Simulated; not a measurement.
# Is this Cu2Hg stable against decomposition?

Level of theory: DFT PBE, scalar-relativistic, plane waves, PAW. All cells share a 420 eV cutoff and Γ-centred k meshes spaced at most about 0.3 Å⁻¹ (about 0.25 or finer for metals, 2π included). No spin polarisation.

Formation energies are uncorrected and refer to the elements' standard structures at the same level. The references include crystalline Hg.

All energies are static (0 K, no zero-point motion). Spin–orbit coupling, which can matter for Hg, is left out.

The competitors are the elements and 1 reference phase of this chemical system (from databases or known types: Cu3Hg), relaxed at the same level; some compounds that the Crystallography Open Database lists (Cu7Hg6) aren't among them, so the margin is a lower bound.

The candidate was reached from: Al2Pt type (Fm-3m).

```
CELL_PARAMETERS angstrom
0.00000 3.03237 3.03237
3.03237 0.00000 3.03237
3.03237 3.03237 0.00000
ATOMIC_POSITIONS crystal
Cu 0.25000 0.25000 0.25000
Cu 0.75000 0.75000 0.75000
Hg 0.00000 0.00000 0.00000
```

Problem. Where does it stand against these competitors?

Solution. Not stable. Its formation energy is 0.424 eV/atom. The lowest competing mixture at this composition is this:

```tsv
phase	space group	source	share of atoms	ΔE_f (eV/atom)
Cu	-	element	0.6667	-0.0001
Hg	-	element	0.3333	-0.0188
```

The lowest database cells of Cu (-0.0001) and Hg (-0.0188) lie slightly below the reference, hence the non-zero entries.

The mixture lies at -0.006 eV/atom, and the candidate lies at least 0.43 eV/atom above it. The candidate matches no cell in the subsets of the Crystallography Open Database and the Materials Project at hand. The margin is far too high for a likely synthesis. It has the fluorite type.
